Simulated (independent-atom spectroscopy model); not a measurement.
Monte Carlo simulation with 6000 electron tracks, free-atom Dirac elastic cross sections and the Joy-Luo stopping power; no straggling, secondaries or channelling. Densities come from database cells, mostly DFT-relaxed, and some compounds are hypothetical. Beam energy 3 keV, normal incidence.

Q: Order these materials by depth holding 99 % of tracks (nm), smallest first.
A. LuGaNi (10.058 g/cm³)
B. Na₂CoNiF₇ (3.492 g/cm³)
C. Nd₂CO₅ (5.828 g/cm³)
D. Zr₅SiSb₃ (7.466 g/cm³)

A: A (55), D (70), C (85), B (110).

Run times: 4 timed runs behind this (inputs of 12 to 22 atoms) took 0.43 to 1.4 s of wall time each, on one thread of Intel Xeon at 2.6 GHz (Ice Lake). The hosts were shared, so the times are rough.
